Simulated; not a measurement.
Values for one crystal, relaxed and computed with r²SCAN in a plane-wave PAW code; other levels are named.

| Item | Result |
|---|---|
| Volume per atom | 16.42 Å³ |
| Electronic character | metallic (no gap) |
| Poisson's ratio | 0.35 |
| Density of states at the Fermi level | 0.90 states/eV per atom (mean over ±0.08 eV) |
| Pressure derivative B′ | 3.6 |
| Debye temperature from the elastic constants | 407 K |
| Gap with spin–orbit coupling | none (metallic) |

Q: Pick the material that matches.
A. LiC6, P6/mmm (Li on 1a, C on 6k)
B. ZrC, Pm-3m (Zr on 3c, C on 3d)
C. Co3C, Fm-3m (C on 4a, Co on 4b, Co on 8c)
D. Mo2C, Pbcn (Mo on 8d, C on 4c)

A: B, ZrC, Pm-3m (Zr on 3c, C on 3d)

The start of the workflow was typed in or built on a structure type; neither database checked (COD, Materials Project) lists it. It is not the phase usual at ambient conditions (space group No. 225). The r²SCAN relaxation kept the symmetry of its start; whether a distortion lowers the energy is not shown. The run is not spin-polarised. The volume moved by 17 % from the start of the relaxation. Its formation energy is positive at this level, so the cell may be metastable or incomplete. As this level gives no gap, shear constants depend on the k-mesh and smearing (Fermi–Dirac, 0.1 eV here). Spin–orbit coupling is left out wherever it is not named.

Potentials: the earlier of the program's two PAW sets. The files were generated under PBE; for other functionals the program regenerates the frozen cores, and for LDA and PBEsol the local potential too.
